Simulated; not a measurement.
Given:

MnGe:
```yaml
crystal:
  lattice:
    - [4.80199, 0.00000, 0.00000]
    - [0.00000, 4.80199, 0.00000]
    - [0.00000, 0.00000, 4.80199]
  atoms:
    - { symbol: Mn, position: [0.63804, 0.13804, 0.36196] }
    - { symbol: Mn, position: [0.86196, 0.86196, 0.86196] }
    - { symbol: Mn, position: [0.13804, 0.36196, 0.63804] }
    - { symbol: Mn, position: [0.36196, 0.63804, 0.13804] }
    - { symbol: Ge, position: [0.34231, 0.84231, 0.65769] }
    - { symbol: Ge, position: [0.15769, 0.15769, 0.15769] }
    - { symbol: Ge, position: [0.84231, 0.65769, 0.34231] }
    - { symbol: Ge, position: [0.65769, 0.34231, 0.84231] }
```
The run is spin-polarised.

This is the r²SCAN-relaxed structure.

Q: All from r²SCAN in a plane-wave PAW code, unless another level is named. Give the magnetic order.

A: ferromagnetic.

Q: Next, the Bader charges?

A: Mn +0.43, Ge -0.43 e.

Space group P2_13. The workflow started from a Materials Project entry (that database holds measured and hypothetical structures alike); the Crystallography Open Database copy checked does not list it. Whether it is the stable phase at ambient conditions was not checked. The cell was relaxed with r²SCAN under the symmetry of its start; its stability against distortions is not shown here. The final state is ferromagnetic, chosen from 5 collinear starts compared on coarse meshes (ties went to the first, and starts can fall back to one state), not a proven ground state. Other orbital occupations within this spin state were not tried. For itinerant 3d metals, meta-GGAs of the SCAN family and hybrids are commonly reported to give too large moments.

Potentials: the later of the program's two PAW sets.
